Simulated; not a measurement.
K$_{2}$O (anti-fluorite, space group No. 225), PBE (plane waves, PAW): ε∞ = 3.18, cell volume 67.96 Å³. Infrared-active transverse modes:

```json
[
 {"ω_TO (cm⁻¹)": "186.1", "oscillator strength S_xx (e²/amu)": "0.2972"}
]
```

Compute the static dielectric constant.

Each mode adds (4.921e7/V) S/ω²: 6.21. So ε0 = 9.39.

What LO frequency does the Lyddane–Sachs–Teller relation give?

ω_LO = ω_TO √(ε0/ε∞) = 320 cm⁻¹.

Space group Fm-3m (anti-fluorite). The cell was relaxed with PBE under the symmetry of its start; phonons on a q-mesh show no instability.

Potentials: the later of the program's two PAW sets.
